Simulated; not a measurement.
Consider the following.

TiPbO$_{3}$:
Space group Pm-3m (No. 221); a = b = c = 3.9356 Å, α = β = γ = 90.00°

| atom | site | symmetry | x | y | z |
|---|---|---|---|---|---|
| Ti | 1b | m-3m | 0.5000 | 0.5000 | 0.5000 |
| Pb | 1a | m-3m | 0.0000 | 0.0000 | 0.0000 |
| O | 3c | 4/mm.m | 0.0000 | 0.5000 | 0.5000 |

This is the r²SCAN-relaxed structure.

Q: All from r²SCAN in a plane-wave PAW code, unless another level is named. Estimate the bulk modulus (Birch–Murnaghan fit).

A: 193 GPa.

Q: Predict the elastic constants (relaxed ions, GPa).

A: C11 = 320, C12 = 129, C44 = 108.

This is a known high-temperature phase of the composition, computed here at zero pressure and temperature. The r²SCAN relaxation kept the symmetry of its start. At this level the phase is dynamically unstable (imaginary phonons). No spin polarisation was allowed. Scalar-relativistic: spin–orbit coupling is off unless named, which matters more the heavier the elements.

Potentials: the earlier of the program's two PAW sets.
